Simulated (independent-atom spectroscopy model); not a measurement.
**X-ray reflectivity of Ta / Ag / Si₃N₄ / InP**

Calculated: specular X-ray reflectivity by Parratt recursion with Névot-Croce roughness and Henke factors; no beam divergence or background; θ is the grazing angle of incidence, not 2θ. Photon energy 8047.8 eV; layers from the top.

```
layer  density (g/cm³)  thickness (nm)  roughness of its top (nm)
   Ta            15.11               2                       0.67
   Ag             9.59            23.9                       0.48
Si₃N₄             2.91            6.21                       0.48
  InP             4.81       substrate                       0.71
```

```tsv
θ (°)	log₁₀ R
0.08	-0.01
0.11	-0.02
0.14	-0.03
0.17	-0.03
0.2	-0.04
0.23	-0.05
0.26	-0.06
0.29	-0.07
0.32	-0.08
0.35	-0.10
0.38	-0.14
0.41	-0.24
0.44	-0.55
0.47	-0.70
0.5	-0.81
0.53	-1.32
0.56	-1.22
0.59	-1.13
0.62	-1.39
0.65	-1.80
0.68	-1.70
0.71	-1.56
0.74	-1.65
0.77	-1.94
0.8	-2.22
0.83	-2.09
0.86	-1.94
0.89	-2.00
0.92	-2.29
0.95	-2.69
0.98	-2.51
1.01	-2.27
1.04	-2.29
1.07	-2.59
1.1	-3.11
1.13	-2.94
1.16	-2.64
1.19	-2.62
1.22	-2.87
1.25	-3.36
1.28	-3.45
1.31	-3.12
1.34	-3.02
1.37	-3.15
1.4	-3.49
1.43	-3.94
1.46	-3.77
1.49	-3.50
1.52	-3.45
1.55	-3.64
```

The reflectivity stays below one half from 0.44° on. Away from its ends the grid shows 7 minima deeper than 0.02 in log₁₀ R, and log₁₀ R is -3.6 at 1.55°.
